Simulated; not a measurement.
Consider the following.

H₄IN:
```
H4IN
1.0
   -2.59305     3.48841     2.39943
    2.59305    -3.48841     2.39943
    2.59305     3.48841    -2.39943
H I N
4 1 1
Cartesian
 -1.73999   3.48841   1.74332
  1.73999   3.48841   1.74332
  0.00000   0.86499   0.53599
  0.00000   6.11183   0.53599
  0.00000   3.48841   0.04405
  0.00000   0.00000   4.75990
```

This is the LDA-relaxed structure. Cartesian axes are those of the cell as given.

Question: All from LDA (plane waves, PAW), unless another level is named. Estimate the electronic dielectric constant ε∞ (DFPT).

Answer: 3.18 (xx), 3.21 (yy), 3.11 (zz).

Question: Predict the Born charges (a third of the trace).

Answer: H +0.52 to +0.62, I -1.13, N -1.14 e.

Space group Imm2. The workflow started from a Materials Project entry (that database holds measured and hypothetical structures alike); the Crystallography Open Database copy checked does not list it. Its standing as an ambient phase is unchecked. Symmetry was held in the LDA relaxation. At this level the phase is dynamically unstable (imaginary phonons). An ionic crystal of NH₄⁺ and I⁻, computed without a dispersion correction. Spin–orbit coupling is left out wherever it is not named.

Potentials: the later of the program's two PAW sets.
